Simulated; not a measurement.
```cif
data_V8
_chemical_formula_sum 'V8'
_space_group_name_H-M_alt 'Fd-3m :1'
_space_group_IT_number 227
_space_group_name_Hall 'F 4d 2 3 -1d'
_cell_length_a 5.46838
_cell_length_b 5.46838
_cell_length_c 5.46838
_cell_angle_alpha 90.000
_cell_angle_beta 90.000
_cell_angle_gamma 90.000
loop_
_atom_site_label
_atom_site_type_symbol
_atom_site_symmetry_multiplicity
_atom_site_Wyckoff_symbol
_atom_site_fract_x
_atom_site_fract_y
_atom_site_fract_z
_atom_site_occupancy
V1 V 8 a 0.00000 0.00000 0.00000 1
```

**Question.** Describe the stacking of atomic layers parallel to (001) and the surface mesh of an ideal cut.

**Answer.** Surface mesh 3.867 Å × 3.867 Å, angle 90.0°, area 14.95 Å². The stacking repeats (up to a lateral shift) every 2.734 Å. Layers (atoms within 0.1 Å grouped), per mesh:

```csv
layer,height (Å),atoms,gap to next (Å)
1,0.00,V,1.37
2,1.37,V,1.37
```

Relaxed structure: PBE, magnetic, in a state not proven the lowest, no dispersion term. This is a model phase: the elements were set into a structure type, and it need not exist. By spglib and pymatgen, symprec 0.01 Å.
